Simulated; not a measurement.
A starting guess for SiW:

```xyz
4
Lattice="-1.6755 1.6755 5.6724 1.6755 -1.6755 5.6724 1.6755 1.6755 -5.6724" Properties=species:S:1:pos:R:3 pbc="T T T"
W      0.0000     0.0000     5.6724
W      1.6755     0.0000     2.8362
Si     0.0000     0.0000    10.3918
Si     0.0000     1.6755     1.8832
```

**Question.** What pressure and largest force component does DFT-PBE with PAW potentials find here?

**Answer.** -7.5 GPa and 0.43 eV/Å.

**Question.** Cell and atoms are relaxed under the start's symmetry. What changes?

**Answer.** The volume shrinks by 4.6 % and the energy changes by -42 meV/atom; space group I4_1md. Structure at the end of this first relaxation, on a 10×10×10 k-mesh:
```xyz
4
Lattice="-1.6830 1.6830 5.3634 1.6830 -1.6830 5.3634 1.6830 1.6830 -5.3634" Properties=species:S:1:pos:R:3 pbc="T T T"
W      0.0000     0.0000     5.3161
W      1.6830     0.0000     2.6344
Si     0.0000     0.0000     9.8730
Si     0.0000     1.6830     1.8280
```

The cell is a constructed one: a structure type filled with these elements; neither database checked (COD, Materials Project) lists it. Whether it is the stable phase at ambient conditions was not checked. Symmetry was held in the PBE relaxation; whether a distortion lowers the energy is not shown. No spin polarisation was allowed. Scalar-relativistic: spin–orbit coupling is off unless named, which matters more the heavier the elements.

Potentials: the later of the program's two PAW sets.
